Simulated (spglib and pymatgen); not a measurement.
A powder of Al₂Au is cubic.

Simulated powder pattern, Mo Kα, λ = 0.71073 Å (kinematic, ideal powder, no thermal factors, no anomalous dispersion; the 18 strongest lines at most, above 1 %, up to 2θ = 45°):

```csv
2θ (°),I/Imax (%)
11.77,100
13.60,28
19.27,71
22.64,57
23.66,9.0
27.39,13
29.90,26
30.69,13
33.71,28
35.82,20
39.12,8.6
40.99,19
41.60,6.5
43.96,12
```

Question: Index the lines and give the lattice centring and cell parameters.

Answer: With 1/d² = (h² + k² + l²)/a², the values of sin²θ stand in the ratios 3 : 4 : 8 : 11 : 12 : 16 : 19 : 20 : 24 : 27 : 32 : 35 : 36 : 40. Centring F, a = b = c = 6.005 Å, α = β = γ = 90.00°. Lines: 11.77° (111), 13.60° (200), 19.27° (220), 22.64° (311), 23.66° (222), 27.39° (400), 29.90° (331), 30.69° (420), 33.71° (422), 35.82° (511)+(333), 39.12° (440), 40.99° (531), 41.60° (442)+(600), 43.96° (620). The structure behind the pattern has space group Fm-3m (No. 225); the lines alone need not fix it.

The structure is the DFT-relaxed one (GGA, GGA+U or r2SCAN) of Materials Project entry mp-2647. (spglib and pymatgen; tolerance 0.01 Å.)
